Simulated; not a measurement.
A starting guess for SnPd₃:

```
CELL_PARAMETERS angstrom
      3.96700     0.00000     0.00000
      0.00000     3.96700     0.00000
      0.00000     0.00000     3.96700
ATOMIC_POSITIONS crystal
  Pd 0.50000 0.50000 0.00000
  Pd 0.00000 0.50000 0.50000
  Pd 0.50000 0.00000 0.50000
  Sn 0.00000 0.00000 0.00000
```

Question: What pressure does DFT-PBEsol with PAW potentials find here?

Answer: 1.0 GPa.

Question: Cell and atoms are relaxed under the start's symmetry. What changes?

Answer: The volume grows by 0.6 % and the energy changes by 0 meV/atom; space group Pm-3m. Structure at the end of this first relaxation, on a coarse k-mesh:
```
CELL_PARAMETERS angstrom
      3.97439     0.00000     0.00000
      0.00000     3.97439     0.00000
      0.00000     0.00000     3.97439
ATOMIC_POSITIONS crystal
  Pd 0.50000 0.50000 0.00000
  Pd 0.00000 0.50000 0.50000
  Pd 0.50000 0.00000 0.50000
  Sn 0.00000 0.00000 0.00000
```

The workflow started from an entry of the Crystallography Open Database (COD), which files this formula under 2 space groups. Its standing as an ambient phase is unchecked. The cell was relaxed with PBEsol under the symmetry of its start; whether a distortion lowers the energy is not shown. No spin polarisation was allowed. Scalar-relativistic: spin–orbit coupling is off unless named, which matters more the heavier the elements.

Potentials: the later of the program's two PAW sets.
